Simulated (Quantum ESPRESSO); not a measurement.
Field gradients of BaHI from PBE PAW (JTH datasets; density from pw.x of a modified build of Quantum ESPRESSO, gradients reconstructed from it by a script), 30 Ha, k-mesh 5×5×3 through Γ:

```yaml
crystal:
  lattice:
    - [4.77581, 0.00000, 0.00000]
    - [0.00000, 4.77581, 0.00000]
    - [0.00000, 0.00000, 7.80023]
  atoms:
    - { symbol: Ba, position: [0.50000, 0.00000, 0.82690] }
    - { symbol: Ba, position: [0.00000, 0.50000, 0.17310] }
    - { symbol: H, position: [0.50000, 0.50000, 0.00000] }
    - { symbol: H, position: [0.00000, 0.00000, 0.00000] }
    - { symbol: I, position: [0.00000, 0.50000, 0.65444] }
    - { symbol: I, position: [0.50000, 0.00000, 0.34556] }
```
The cell was made here from a computed Materials Project entry: I5 and its equivalents moved by 0.04 Å along (0.00, 0.00, -1.00), space group kept. The parent is BaHI in P4/nmm; whether this form has been observed was not checked. Stability against distortions was not tested.

Vzz is the sum of three terms, each taken along its main axis: the smooth valence density, the ions (nucleus and frozen core) with the augmentation charges of all other spheres, and the all-electron minus smooth density in the atom's own sphere. The split hangs on the datasets.  Cores are frozen. Ba, I had no test against all-electron runs. Spin–orbit coupling is left out, a limit on Ba, I.

```tsv
site	smooth valence density	ions and other spheres	own sphere	Vzz (a.u.)
Ba (atoms 1, 2)	0.023	-0.021	…	…
I (atoms 5, 6)	-0.017	0.019	…	…
```

Problem. What belongs in the gaps?

Solution. 
- Ba (atoms 1, 2), own sphere: 0.413
- Ba (atoms 1, 2), Vzz (a.u.): 0.415
- I (atoms 5, 6), own sphere: 0.167
- I (atoms 5, 6), Vzz (a.u.): 0.169
